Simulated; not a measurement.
How far is this In2GeO3 from the hull?

Method: DFT PBE, scalar-relativistic, plane waves, PAW. All cells share a 420 eV cutoff and Γ-centred k meshes spaced at most about 0.3 Å⁻¹ (about 0.25 or finer for metals, 2π included). No spin polarisation.

Energies over the elements count from the elements' standard structures at the same level (O₂ as a molecule), with no fitted energy shifts.

Temperature and zero-point effects are left out.

The competitors are the elements and 5 reference phases of this chemical system (from databases or known types: GeO2, In2Ge2O7, In2O3, In3Ge, InO2), relaxed at the same level; other known phases may be missing.

The candidate was reached from: NaFe2O3 type (P-3m1).

```yaml
crystal:
  lattice:
    - [3.48418, 0.00000, 0.00000]
    - [-1.74209, 3.01739, 0.00000]
    - [0.00000, 0.00000, 8.28725]
  atoms:
    - { symbol: In, position: [0.33333, 0.66667, 0.17225] }
    - { symbol: In, position: [0.66667, 0.33333, 0.82776] }
    - { symbol: Ge, position: [0.00000, 0.00000, 0.50000] }
    - { symbol: O, position: [0.33333, 0.66667, 0.67448] }
    - { symbol: O, position: [0.66667, 0.33333, 0.32552] }
    - { symbol: O, position: [0.00000, 0.00000, 0.00000] }
```

Task: Where does it stand against these competitors?

Result: Not stable. Its formation energy is -0.749 eV/atom. The lowest competing mixture at this composition is this:

```
phase     space group             source  share of atoms  ΔE_f (eV/atom)
   Ge               -            element          0.1667         -0.0032
In2O3  Ia-3 (No. 206)  Materials Project          0.8333          -1.556
```

The lowest database cell of Ge (-0.0032) lies slightly below the reference, hence the non-zero entry.

The mixture lies at -1.297 eV/atom, and the candidate lies 0.55 eV/atom above it. The candidate matches no cell in the subsets of the Crystallography Open Database and the Materials Project at hand. A phase this far over the hull is unlikely to be made.
